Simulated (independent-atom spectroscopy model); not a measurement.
## Simulated characterisation of MgB₄

Density 2.528 g/cm³ (from a DFT-relaxed cell); formula mass 67.6 g/mol; mass fractions Mg 36.0 %, B 64.0 %.

**Photoelectron survey.** Simulated without chemical shifts from Dirac-Slater cross sections, dipole angular factors and TPP-2M paths; analyser transmission is flat. The TPP-2M gap parameter is set to 0, which shortens the paths if the solid is an insulator. Listed are full shells bound by more than 14 eV, with kinetic energy above 150 eV and area above 1 % of the strongest (a doublet is listed only if both partners pass the cuts on binding and kinetic energy, and then whole if its stronger partner passes 1 %); Auger lines and the 2s levels of N, O and F are left out, and shallow levels are bands in real solids.

Conditions: photon energy 1253.6 eV, 90° between source and analyser.

Peaks as binding energy (eV) (assignment, relative intensity): 49.3 (Mg 2p, 16.7), 88.6 (Mg 2s, 29.0), 188.0 (B 1s, 100.0).

**Electron mean free paths.** Calculated: TPP-2M for λ, Dirac partial waves of free atoms for elastic scattering, and the effective attenuation length L = λ(1 − 0.738 ω), ω being the single-scattering albedo. The TPP-2M gap parameter is set to 0, which shortens the paths if the solid is an insulator. Both formulas are extrapolated above 2 keV.

TPP-2M valence count per formula unit: 14; free-electron plasmon energy 20.8 eV.

```csv
energy (eV),inelastic λ (nm),elastic (nm),transport (nm),albedo,attenuation length (nm)
100,0.555,0.263,0.722,0.435,0.377
108,0.570,0.276,0.797,0.417,0.395
1200,2.68,1.70,27.1,0.090,2.50
2000,4.03,2.66,63.5,0.060,3.85
2380,4.64,3.12,85.6,0.051,4.46
5000,8.59,6.17,310,0.027,8.42
8000,12.8,9.59,716,0.018,12.6
10000,15.5,11.8,1060,0.014,15.3
```

**X-ray fluorescence.** Calculated with the Sherman equation for a thick sample under monochromatic light: primary fluorescence only, ideal detector. Only a fixed set of main lines is modelled (Kα, Kβ; from Sc Lℓ, Lη, Lα, Lβ1-4,6,15, Lγ1-3; from Gd Mα and Mβ, which are rough), and Siegbahn partners within 80 eV are merged at their weighted mean. Lines under 1 keV or 0.3 % are left out.

Conditions: 30 keV photons, incidence 30°, take-off 60° from the surface.

```csv
energy (keV),assignment,relative intensity,depth (μm)
1.254,"Mg Kα1,2",100.0,5.8
```

The depth is the 1/e sampling depth of each line in this geometry.

**Core-loss edges.** Calculated core-loss signals from Born partial cross sections, each subshell integrated from its own tabulated edge; fine structure, white lines and giant resonances are missing. Listed are K, p, d and f edges from 35 to 3200 eV; where a pair is split by more than 0.35 of the window only the lower edge is given, and overlap of windows is ignored.

Conditions: 200 keV beam, collection semi-angle 20 mrad, window 200 eV.

```
edge (eV)  assignment  relative intensity  cross section (b)
       49     Mg L2,3               100.0             233000
      188         B K                27.8              16200
     1303        Mg K                0.18                412
```
